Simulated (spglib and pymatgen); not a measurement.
HgF structure problem

Space group I4/mmm (No. 139); a = 3.6589 Å, b = 3.6589 Å, c = 11.0455 Å, α = 90.00°, β = 90.00°, γ = 90.00°

| atom | site | symmetry | x | y | z |
|---|---|---|---|---|---|
| Hg | 4e | 4mm | 0.0000 | 0.0000 | 0.1155 |
| F | 4e | 4mm | 0.0000 | 0.0000 | 0.3118 |

With the formal charges Hg +1, F -1, give the electrostatic site potentials and the Ewald energy per formula unit.

Ewald energy -8.38 eV per HgF (-809 kJ/mol). Potentials: Hg (4e) -8.94 V, F (4e) 7.83 V (zero of potential: the cell average). This is the point-charge term alone, without repulsion, polarisation or covalency.

Structure: Materials Project mp-706, relaxed with DFT. By spglib and pymatgen, symprec 0.01 Å.
